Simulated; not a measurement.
**How the vibrations of TaRu change with volume**

All numbers below come from DFT LDA, scalar-relativistic, plane waves, PAW. Cutoff 420 eV, 14×14×12 k-points (Γ-centred), Fermi-Dirac smearing of 0.15 eV. No spin polarisation. Phonons by linear response, acoustic sum rule imposed.

Relaxed structure:
```cif
data_structure
_symmetry_space_group_name_H-M 'P 1'
_symmetry_Int_Tables_number 1
_cell_length_a 3.0060
_cell_length_b 3.0060
_cell_length_c 3.3616
_cell_angle_alpha 90.000
_cell_angle_beta 90.000
_cell_angle_gamma 90.000
_cell_volume 30.38
loop_
_atom_site_label
_atom_site_type_symbol
_atom_site_fract_x
_atom_site_fract_y
_atom_site_fract_z
_atom_site_occupancy
Ta1 Ta 0.50000 0.50000 0.50000 1
Ru1 Ru 0.00000 0.00000 0.00000 1
```

In a metal, frequencies depend on the k mesh and the smearing, soft modes most. Spin–orbit coupling is left out, which can shift energies with elements as heavy as these.

Cells at 0.98 and 1.02 times the equilibrium volume were relaxed in shape and atoms as far as symmetry leaves them free; γ = −d ln ν / d ln V, modes matched by rank.

**Question.** Give the optical frequencies at Γ (cm⁻¹) at the three volumes and the mode Grüneisen parameters.

**Answer.**
```
0.98 V    V  1.02 V     γ  degeneracy
   161  151     140  3.48           1
   164  155     146  2.99           2
```

**Question.** What pressures hold the two strained cells, and what bulk modulus follows?

**Answer.** 6.03 GPa at 0.98 V and -5.43 GPa at 1.02 V, so B = −dP/d ln V ≈ 287 GPa.

Wall-clock times, where recorded: LDA cell relaxation (2 atoms), 39 s; LDA fixed-volume relaxation (2 runs, 2 atoms), 35 to 44 s each; LDA phonon run (3 runs), 56 s to 2.1 min each. They ran on one thread of various Arm Neoverse and Intel Xeon processors. This isn't a like-for-like benchmark. The hosts were shared with other jobs. The program was a development build.
